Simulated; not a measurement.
MgSe (wurtzite), relaxed and computed with several functionals (plane waves, PAW).

```
functional  a (Å)  c (Å)  V (Å³/atom)  gap (eV)  ΔH_f (eV/atom)
----------  -----  -----  -----------  --------  --------------
LDA         4.172  6.715        25.30      2.55           -1.24
PBE         4.257  6.865        26.93      2.56           -1.26
PBEsol      4.220  6.783        26.16      2.52           -1.22
r²SCAN      4.222  6.815        26.30      3.35           -1.47
```

Standing as an ambient phase not checked: MgSe, wurtzite. All cells were relaxed under the symmetry of their starts (and spin orders); stability against distortions was not tested throughout. Spin–orbit coupling is left out wherever it is not named.

Potentials: the later of the program's two PAW sets.

The program is a plane-wave DFT code.

Formation energies count from the lowest solids of the elements computed at the same level, not from gases.
